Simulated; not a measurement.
Here is the system:

TiTe₂:
```
TiTe2
1.0
    6.76136     0.00000     0.00000
    0.00000     6.76136     0.00000
    0.00000     0.00000     3.76631
Ti Te
2 4
Cartesian
  0.00000   0.00000   0.00000
  3.38068   3.38068   1.88315
  2.00348   2.00348   0.00000
  5.38415   1.37720   1.88315
  1.37720   5.38415   1.88315
  4.75788   4.75788   0.00000
```

This is the PBE-relaxed structure.

Question: All from plane-wave PAW PBE, unless another level is named. Give the electronic character.

Answer: metallic (no gap).

Question: Predict the formation energy from the elements (no fitted shifts).

Answer: -0.58 eV/atom.

Question: Next, the density of states at the Fermi level?

Answer: 0.28 states/eV per atom (mean over ±0.08 eV).

Space group P4_2/mnm (rutile). A made-up cell: these elements were put on the sites of a structure type; neither database checked (COD, Materials Project) lists it. COD files the formula under space group No. 164. Whether it is the stable phase at ambient conditions was not checked. The cell was relaxed with PBE under the symmetry of its start; whether a distortion lowers the energy is not shown. No spin polarisation was allowed. The references are the lowest solids computed at this level, not always the standard phases. Scalar-relativistic: spin–orbit coupling is off unless named, which matters more the heavier the elements.

Potentials: the earlier of the program's two PAW sets.
